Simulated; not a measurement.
With r²SCAN in a plane-wave PAW code, Te2Ru in the orthorhombic phase (Pnnm; Te on 4g, Ru on 2a) relaxes to a = 5.334 Å, b = 6.441 Å, c = 4.039 Å. Te has 4 nearest neighbours from 2.64 Å (tetrahedral); Ru has 6 nearest neighbours from 2.64 Å (octahedral). Against the elements it lies at -0.40 eV/atom, with no fitted shifts.

It is gapped at this level: 0.52 eV (indirect).

The workflow started from a Materials Project entry (that database holds measured and hypothetical structures alike); the Crystallography Open Database files this formula in space group No. 58, but the cells were not matched. Its standing as an ambient phase is unchecked. The r²SCAN relaxation kept the symmetry of its start; its stability against distortions is not shown here. No spin polarisation was allowed. The references are the lowest solids computed at this level, not always the standard phases. Scalar-relativistic: spin–orbit coupling is off unless named, which matters more the heavier the elements.

Potentials: the earlier of the program's two PAW sets. The files were generated under PBE; for other functionals the program regenerates the frozen cores, and for LDA and PBEsol the local potential too.
